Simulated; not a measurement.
# NiAs-type RaSe

Computed with an electronic-structure code (plane waves, PAW, 600 eV cutoff): PBEsol, scalar-relativistic, no spin polarisation, 6×6×4 k-mesh; PAW files: the program's generated set soft_2.

```xyz
4
Lattice="4.6568 0.0000 0.0000 -2.3284 4.0329 0.0000 0.0000 0.0000 8.1928" Properties=species:S:1:pos:R:3 pbc="T T T"
Ra    0.0000    0.0000    0.0000
Ra    0.0000    0.0000    4.0964
Se    0.0000    2.6886    2.0482
Se    2.3284    1.3443    6.1446
```

This is a trial structure: the heavier alkaline earths' oxides and chalcogenides take the rock-salt structure.

Masses typed (u): Ra 226.0.

**Question.** What is the high-frequency dielectric tensor ε∞ (density-functional perturbation theory, local fields included)?

**Answer.** 
```
5.33 0.00 0.00
0.00 5.33 0.00
0.00 0.00 5.55
```

**Question.** What is the static dielectric tensor, the lattice's part included?

**Answer.** 
```
14.37  0.00  0.00
 0.00 14.37  0.00
 0.00  0.00 14.83
```

**Question.** Give the Born effective charges (a third of the trace, site by site).

**Answer.** Ra 2.65; Se -2.65 e.

**Question.** Where do the optical modes lie for q → 0 along (0.00, 1.00, 0.00), with the long-range field?

**Answer.** 39 (×2), 90, 96, 97 (×2), 98, 134, 147 cm⁻¹.

The principal values of ε∞, 5.33, 5.55, give refractive indices of 2.31, 2.36 below the gap, so the crystal is birefringent.

The mean Born charge of Ra is 2.65 against a formal +2. It exceeds the formal charge because moving the ion changes its mixing with the anions' p states, and electrons flow along the bond.

Semilocal functionals make the gap too small and so ε∞ somewhat too large. These numbers lack spin–orbit coupling. The program warned that the mesh may be too coarse for the response to a field.

Timing: the PBEsol phonon run behind this took 3.3 min of wall time on 4 threads of Arm Neoverse V1. The command was `dft run input.yaml --threads 4 --pin off --max-ram 8192MiB --backend cpu --events-out ev --progress --plain --runs-dir out`. The host was shared, so the time is rough. The program was a development build.
